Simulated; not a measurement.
ZrO₂:
```cif
data_O8Zr4
_chemical_formula_sum 'Zr4 O8'
_space_group_name_H-M_alt 'I41/amd :1'
_space_group_IT_number 141
_space_group_name_Hall 'I 4bw 2bw -1bw'
_cell_length_a 4.01360
_cell_length_b 4.01360
_cell_length_c 10.69637
_cell_angle_alpha 90.000
_cell_angle_beta 90.000
_cell_angle_gamma 90.000
loop_
_atom_site_label
_atom_site_type_symbol
_atom_site_symmetry_multiplicity
_atom_site_Wyckoff_symbol
_atom_site_fract_x
_atom_site_fract_y
_atom_site_fract_z
_atom_site_occupancy
Zr1 Zr 4 a 0.00000 0.00000 0.00000 1
O1 O 8 e 0.00000 0.00000 0.20136 1
```
(The calculation used a cell of 6 atoms; values per cell refer to that cell.)

Relaxed at zero pressure with r²SCAN (plane waves, PAW).

Problem. The volume is raised by 9 % and shape and atoms relax at that volume. What pressure results, and how do the axes share the change?

Solution. -13.4 GPa; a 2.5 %, b 2.5 %, c 3.7 %; the energy rises by 58 meV/atom.

Problem. The gap sampled on the k-mesh is 4.49 eV before. And after?

Solution. 4.24 eV.

Problem. Give the new structure.

Solution. 
Space group I4₁/amd, origin choice 1 (No. 141); a = b = 4.115 Å, c = 11.093 Å, α = β = γ = 90.00°

```csv
atom,site,symmetry,x,y,z
Zr,4a,-4m2,0.0000,0.0000,0.0000
O,8e,2mm.,0.0000,0.0000,0.1984
```

The phase is kept; no other phase was compared at this pressure.

Space group I4_1/amd (anatase). The workflow started from a Materials Project entry (that database holds measured and hypothetical structures alike); the Crystallography Open Database copy checked does not list it. It is not the phase usual at ambient conditions (space group No. 14). The cell was relaxed with r²SCAN under the symmetry of its start; whether a distortion lowers the energy is not shown. The run is not spin-polarised. Spin–orbit coupling is left out wherever it is not named.

Potentials: the later of the program's two PAW sets.
